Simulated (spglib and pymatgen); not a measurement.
# Si2N2O structure problem

```
CELL_PARAMETERS angstrom
      4.44485    -2.75205     0.00000
      4.44485     2.75205     0.00000
      0.00000     0.00000     4.85861
ATOMIC_POSITIONS crystal
  Si 0.02668 0.32758 0.27070
  Si 0.97332 0.67242 0.77070
  Si 0.67242 0.97332 0.27070
  Si 0.32758 0.02668 0.77070
  N  0.09564 0.34288 0.61502
  N  0.90436 0.65712 0.11502
  N  0.65712 0.90436 0.61502
  N  0.34288 0.09564 0.11502
  O  0.79128 0.20872 0.22129
  O  0.20872 0.79128 0.72129
```

**Question.** Give it as an XYZ file.

**Answer.** 
```xyz
10
Lattice="4.4449 -2.7521 0.0000 4.4449 2.7521 0.0000 0.0000 0.0000 4.8586" Properties=species:S:1:pos:R:3 pbc="T T T"
Si     1.5746     0.8281     1.3152
Si     7.3151    -0.8281     3.7445
Si     7.3151     0.8281     1.3152
Si     1.5746    -0.8281     3.7445
N      1.9492     0.6804     2.9881
N      6.9406    -0.6804     0.5588
N      6.9406     0.6804     2.9881
N      1.9492    -0.6804     0.5588
O      4.4449    -1.6032     1.0752
O      4.4449     1.6032     3.5045
```

Coordinates from mp-4497 of the Materials Project (computed, not measured). Worked out with spglib and pymatgen to 0.01 Å.
